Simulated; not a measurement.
The relaxed structure here is a generated cell of Hf: the first start was made by placing the elements on the sites of a structure type, and the end was not matched to a known phase here, so it may be hypothetical. Known forms of Hf include space group No. 194.

The end point of a relaxation of Hf. Space group Pm-3n (No. 223). Calculation: r2SCAN (plane waves to 500 eV, PAW, scalar-relativistic).

Space group Pm-3n (No. 223); a = b = c = 5.6377 Å, α = β = γ = 90.00°

```
atom  site  symmetry       x       y       z
----  ----  --------  ------  ------  ------
Hf      6c     -4m.2  0.0000  0.5000  0.2500
Hf      2a      m-3.  0.0000  0.0000  0.0000
```

For Hf, the volume per atom is 22.40 Å³ and the density comes out as 13.23 g/cm³. The band gap comes out as zero (metallic). The density of states at the Fermi level is about 2.5 states/eV/atom (0.05 eV Fermi–Dirac broadening, 8×8×8 k-mesh). The shortest distances is Hf–Hf 2.82 Å and the k-mesh is 8×8×8.

Band energies at high-symmetry points (eV from the Fermi level; labels of this space group; no spin-orbit coupling), from −5 eV up to 4.9 eV:

```
point                                                                                                                                                                               energies
-----  -------------------------------------------------------------------------------------------------------------------------------------------------------------------------------------
Γ           -3.34 -3.34 -2.81 -1.64 -1.64 -1.64 -1.02 -1.02 -1.02 -0.92 -0.92 -0.92 -0.67 -0.47 -0.47 -0.47 -0.02 0.07 0.07 1.41 1.41 1.90 1.90 1.90 3.79 3.79 4.13 4.13 4.13 4.25 4.25 4.25
X                        -3.03 -3.03 -2.16 -2.16 -1.35 -1.35 -0.98 -0.98 -0.69 -0.69 -0.23 -0.23 -0.03 -0.03 0.07 0.07 0.19 0.19 1.50 1.50 1.55 1.55 3.03 3.03 3.21 3.21 3.62 3.62 4.52 4.52
M      -4.19 -4.12 -4.12 -4.03 -2.69 -2.39 -2.39 -1.43 -0.71 -0.71 -0.40 -0.14 -0.06 -0.06 -0.05 -0.03 -0.03 0.05 0.17 0.93 1.33 1.65 1.65 2.09 2.73 2.73 2.77 3.10 3.16 4.51 4.51 4.57 4.72
R                          -3.12 -3.12 -3.12 -3.12 -3.12 -3.12 -3.00 -3.00 -0.64 -0.64 -0.64 -0.64 0.14 0.14 0.14 0.14 0.14 0.14 0.71 0.71 0.71 0.71 0.71 0.71 3.85 3.85 3.85 3.85 3.85 3.85
```

No spin polarisation in the result.

The run could not lose the symmetry of its start, so the end can be a saddle point.

All atoms sit on sites fixed by symmetry, so only the cell could relax.
